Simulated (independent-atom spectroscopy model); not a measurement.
Simulated microprobe data: single-scattering Monte Carlo (8000 tracks, Dirac elastic cross sections, Joy-Luo stopping), k-ratios against notional pure-element standards, absorption on the way out, no fluorescence or Coster-Kronig feeding. H to Be give no line.

Q: At 15 keV and take-off angle 40° a compound of density 9.293 g/cm³ gives the k-ratios Mn Kα 0.354, Rh Lα 0.628. It holds only these elements. What is its simplest formula?

A: The composition follows by iterating the matrix correction: MnRh, with mass fractions Mn 34.8 %, Rh 65.2 %. The matrix corrections, mass fraction over k-ratio, are Mn 0.98, Rh 1.04; the escaping fractions of the generated X-rays are Mn 0.94, Rh 0.86.

Run: 0.61 s of CPU time on 1 thread of Intel(R) Xeon(R) Processor @ 2.60GHz (shared host), peak memory 0.87 GiB. The time includes the standards where they had not yet been cached.
